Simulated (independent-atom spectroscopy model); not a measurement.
## La₄Ti₃O₁₂: microprobe k-ratios

Material: La₄Ti₃O₁₂, density 6.196 g/cm³ (from a DFT-relaxed cell). k-ratios are calculated against notional pure-element standards by Monte Carlo with 8000 tracks; absorption is included, secondary fluorescence is not, and H to Be give no line. Absorption of lines under 1 keV comes from tables that are poor there, so their k-ratios are uncertain by tens of per cent; lines near an edge of the matrix are ill-defined too.

Beam 20 keV at normal incidence, take-off angle 52.5°.

```csv
line,mass share (%),k-ratio,k / mass fraction,escaping fraction,mean depth (nm)
La Lα,62.3,0.566,0.91,0.93,400
Ti Kα,16.1,0.163,1.01,0.93,410
O Kα,21.5,0.0921,0.43,0.20,500
```

Run: 1.1 s of CPU time on 1 thread of Intel(R) Xeon(R) Processor @ 2.60GHz (shared host), peak memory 0.87 GiB. The time includes the standards where they had not yet been cached.
